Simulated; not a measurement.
With plane-wave PAW PBE, SbO2 in the monoclinic phase (C2/c; Sb on 4e, Sb on 4d, O on 8f, O on 8f) relaxes to a = 12.231 Å, b = 4.924 Å, c = 5.533 Å, β = 103.2°. Sb on 4d has 6 nearest neighbours from 2.00 Å (octahedral); O on 8f has 3 nearest neighbours from 2.04 Å (trigonal planar); O on 8f has 2 nearest neighbours from 2.00 Å (bent). Its formation energy from the elements is -1.29 eV/atom, with no fitted shifts.

It is gapped at this level: 2.02 eV (indirect).

The first step of the workflow began from a Materials Project structure, measured or hypothetical; the Crystallography Open Database files this formula in space group No. 15, but the cells were not matched. Whether it is the stable phase at ambient conditions was not checked. Symmetry was held in the PBE relaxation; its stability against distortions is not shown here. The references are the lowest solids computed at this level, not always the standard phases (solids in place of the gases). Spin–orbit coupling is left out wherever it is not named.

Potentials: the earlier of the program's two PAW sets.
